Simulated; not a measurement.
InMo$_{2}$N:
```
CELL_PARAMETERS angstrom
      3.17678     0.00000     0.00000
     -1.58839     2.75117     0.00000
      0.00000     0.00000    13.26584
ATOMIC_POSITIONS crystal
  In 0.33333 0.66667 0.75000
  In 0.66667 0.33333 0.25000
  Mo 0.33333 0.66667 0.07567
  Mo 0.66667 0.33333 0.57567
  Mo 0.66667 0.33333 0.92433
  Mo 0.33333 0.66667 0.42433
  N  0.00000 0.00000 0.00000
  N  0.00000 0.00000 0.50000
```

Relaxed with PBEsol. Special points in fractions of this cell's reciprocal vectors: Γ (0.000, 0.000, 0.000); M (0.500, 0.000, 0.000); K (0.333, 0.333, 0.000); A (0.000, 0.000, 0.500); L (0.500, 0.000, 0.500); H (0.333, 0.333, 0.500).

List the band energies nearest the Fermi level at these points for DFT-PBEsol with spin–orbit coupling with PAW potentials.

In eV from the Fermi level; about four levels below and three above (degenerate sets whole), none deeper than 8.9 eV; points with the same levels are listed once.

```
k                    below                above
-  -----------------------  -------------------
Γ  -0.07 -0.07 -0.04 -0.04  1.01 1.01 1.07 1.07
M  -0.10 -0.10 -0.04 -0.04  0.40 0.40 0.57 0.57
K  -0.49 -0.49 -0.14 -0.14  0.88 0.88 1.53 1.53
A  -0.11 -0.11 -0.11 -0.11  1.02 1.02 1.02 1.02
L  -0.13 -0.13 -0.13 -0.13  0.03 0.03 0.03 0.03
H  -1.29 -1.29 -1.20 -1.20  0.04 0.04 0.10 0.10
```

Space group P6_3/mmc. The start of the workflow was typed in or built on a structure type; neither database checked (COD, Materials Project) lists it. Whether it is the stable phase at ambient conditions was not checked. The cell was relaxed with PBEsol under the symmetry of its start. At this level the phase is mechanically unstable. The workflow began spin-polarised and lost its moments.

Potentials: the earlier of the program's two PAW sets. The files were generated under PBE; for other functionals the program regenerates the frozen cores, and for LDA and PBEsol the local potential too.
